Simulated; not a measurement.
A: InAgTe2 (chalcopyrite), a = 6.569 Å, b = 6.569 Å, c = 13.003 Å, α = 90.00°, β = 90.00°, γ = 90.00°
B: ZrB$_{2}$ (AlB2 type, space group P6/mmm), a = b = 3.171 Å, c = 3.541 Å, α = β = 90.00°, γ = 120.00°
C: CuAu (CuAu type, space group P4/mmm), a = b = 2.8815 Å, c = 3.6148 Å, α = β = γ = 90.00°
D: ZnGeP₂ (chalcopyrite), a = b = 5.4999 Å, c = 10.8444 Å, α = β = γ = 90.00°

Scan: energy against volume (even scaling of the relaxed cell, symmetry kept). One method and one kind of scan serve all of them; meshes and ranges differ. All were relaxed with their symmetry unable to fall. CuAu is run without spin polarisation. Relaxed ZnGeP2 has the space group of a phase filed in the COD or a table of measured cells, and wasn't matched to it further. Spin-orbit coupling is left out. ZrB2 is run without spin polarisation.

**Question.** Put the candidates in order of bulk modulus at fixed cell shape (fitted), lowest first, for PBE (plane waves to 420 eV, PAW, scalar-relativistic).

**Answer.** A (36.6 GPa), D (74.2 GPa), C (141 GPa), B (239 GPa)

(Under strain, the slope of the energy per volume gives the stress and its curvature an elastic modulus.)
